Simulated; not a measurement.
CsGeI$_{3}$ in space group R3m (No. 160; Cs on 3a, Ge on 3a, I on 9b) under volume change, the unnamed program at the PBE level (PAW), shape and atoms relaxed at each volume.

```json
[
 {"V (Å³/atom)": "41.273", "E − E(relaxed) (meV/atom)": "11.8", "P (GPa)": "1.06"},
 {"V (Å³/atom)": "42.634", "E − E(relaxed) (meV/atom)": "4.7", "P (GPa)": "0.60"},
 {"V (Å³/atom)": "43.995", "E − E(relaxed) (meV/atom)": "1.1", "P (GPa)": "0.27"},
 {"V (Å³/atom)": "45.355", "E − E(relaxed) (meV/atom)": "0.0", "P (GPa)": "0.00"},
 {"V (Å³/atom)": "46.716", "E − E(relaxed) (meV/atom)": "0.9", "P (GPa)": "-0.21"},
 {"V (Å³/atom)": "48.077", "E − E(relaxed) (meV/atom)": "3.2", "P (GPa)": "-0.26"},
 {"V (Å³/atom)": "49.437", "E − E(relaxed) (meV/atom)": "6.0", "P (GPa)": "-0.36"}
]
```

Q: What does a third-order Birch–Murnaghan fit give for V₀, B₀ and B′?

A: V₀ = 45.37 Å³/atom, B₀ = 7.0 GPa, B′ = 11.0.

The first step of the workflow began from a Materials Project structure, measured or hypothetical; the Crystallography Open Database files this formula in space group No. 160, but the cells were not matched. Its standing as an ambient phase is unchecked. Symmetry was held in the PBE relaxation; of distortions, only those at the zone centre were tested. Scalar-relativistic: spin–orbit coupling is off unless named, which matters more the heavier the elements.

Potentials: the later of the program's two PAW sets.
